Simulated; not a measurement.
A distorted cell of Mg₃Sb₂ (A-La2O3 type, space group P-3m1):

```yaml
crystal:
  lattice:
    - [4.55062, 0.00000, 0.00000]
    - [-2.27531, 3.94095, 0.00000]
    - [0.00000, 0.00000, 7.18045]
  atoms:
    - { symbol: Sb, position: [0.27843, 0.62648, 0.22415] }
    - { symbol: Sb, position: [0.66667, 0.33333, 0.77585] }
    - { symbol: Mg, position: [0.00000, 0.00000, 0.00000] }
    - { symbol: Mg, position: [0.33333, 0.66667, 0.63260] }
    - { symbol: Mg, position: [0.66667, 0.33333, 0.36740] }
```

Method: PBEsol (plane waves to 420 eV, PAW, scalar-relativistic). k mesh 10×10×6 (Γ-centred), Fermi-Dirac smearing 0.05 eV. The energy includes the smearing's −TS. Stress and pressure are positive under compression. Mg3Sb2 was relaxed with its symmetry unable to fall. Spin-orbit coupling is left out, though Sb is heavy. The PAW data are the program's earlier set.

Task: Predict the force on every atom, in eV/Å.

Result: 
| atom | Fx | Fy | Fz |
|---|---|---|---|
| Sb1 | 0.868 | 0.715 | -0.111 |
| Sb2 | -0.037 | -0.035 | 0.000 |
| Mg3 | -0.032 | -0.100 | -0.050 |
| Mg4 | -0.043 | -0.049 | -0.004 |
| Mg5 | -0.755 | -0.531 | 0.165 |

Task: What is the stress tensor (GPa)?

Result: 
```
   1.37     1.01    -1.15
   1.01    -0.25    -0.75
  -1.15    -0.75     0.29
```
The pressure, a third of the trace, is 0.47 GPa.

Task: In it atom 1 sits (-0.158, -0.158, 0.000) Å away from its relaxed site. What is its energy relative to the relaxed cell?

Result: 118 meV/cell.

(A displaced cell: forces are minus the slopes of the energy, force constants its curvatures, and phonons follow from these.)
